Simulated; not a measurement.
One stationary structure of HgTe. Computed with r2SCAN (plane waves to 500 eV, PAW, scalar-relativistic).

```xyz
4
Lattice="2.0410 -3.9079 0.0000 2.0410 3.9079 0.0000 0.0000 0.0000 7.4177" Properties=species:S:1:pos:R:3 pbc="T T T"
Hg     2.0410     0.0000     3.7089
Hg     2.0410     0.0000     0.0000
Te     2.0410     2.7933     5.5633
Te     2.0410    -2.7933     1.8544
```

Question: Determine the symmetry and give the standard cell with its independent sites.

Answer: Space group Cmcm (No. 63); a = 4.0821 Å, b = 7.8158 Å, c = 7.4177 Å, α = β = γ = 90.00°

```
atom  site  symmetry       x       y       z
----  ----  --------  ------  ------  ------
Hg      4b     2/m..  0.0000  0.5000  0.0000
Te      4c       m2m  0.0000  0.1426  0.7500
```

Question: Give the shortest distances between elements (the closest pairs, up to four, under 3.6 Å).

Answer: Hg–Te 2.97 Å.

```json
{
 "volume_per_atom": "29.58 Å³",
 "band_gap": "zero (metallic)",
 "Density of states at the Fermi level": "about 0.37 states/eV/atom (0.05 eV Fermi–Dirac broadening, 13×13×7 k-mesh)"
}
```

No spin polarisation in the result.

The run could not lose the symmetry of its start.

The first start was generated by placing the elements on the sites of a structure type. Materials Project lists a structure of HgTe in the same space group, Cmcm (No. 63); the sites were not compared with it, nor with measured phases. Known forms of HgTe include space group No. 216.
